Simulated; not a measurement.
ZnO:
```xyz
4
Lattice="3.9111 0.0000 0.0000 0.0000 3.9111 0.0000 0.0000 0.0000 3.4150" Properties=species:S:1:pos:R:3 pbc="T T T"
Zn     1.9555     0.0000     0.2078
Zn     0.0000     1.9555     3.2072
O      0.0000     0.0000     0.0000
O      1.9555     1.9555     0.0000
```

Relaxed with LDA. Special points in fractions of this cell's reciprocal vectors: Γ (0.000, 0.000, 0.000); X (0.000, 0.500, 0.000); M (0.500, 0.500, 0.000); Z (0.000, 0.000, 0.500); R (0.000, 0.500, 0.500); A (0.500, 0.500, 0.500).

Q: List the band energies nearest the Fermi level at these points for the unnamed program at the LDA level (PAW).

A: In eV from the Fermi level; about four levels below and three above (degenerate sets whole), none deeper than 8.9 eV; … stands for higher levels left out; points with the same levels are listed once.

```
k                    below                above
-  -----------------------  -------------------
Γ  -2.85 -2.85 -1.61 -0.31               2.44 …
X  -3.58 -3.58 -1.94 -1.94          3.56 3.56 …
M  -1.61 -1.61 -0.01 -0.01          5.25 5.25 …
Z  -4.74 -2.78 -2.78 -2.28          3.16 3.94 …
R  -3.29 -3.29 -2.87 -2.87          3.49 3.49 …
A  -4.37 -4.37 -2.36 -2.36  0.01 0.01 2.09 2.09
```

Space group P4/nmm. The cell is a constructed one: a structure type filled with these elements; neither database checked (COD, Materials Project) lists it. It is not the phase usual at ambient conditions (space group No. 186). The LDA relaxation kept the symmetry of its start. At this level the phase is dynamically unstable (imaginary phonons). A crystal of weakly bound layers computed without a dispersion correction: the cell and the soft elastic constants depend strongly on that.

Potentials: the earlier of the program's two PAW sets. The files were generated under PBE; for other functionals the program regenerates the frozen cores, and for LDA and PBEsol the local potential too.
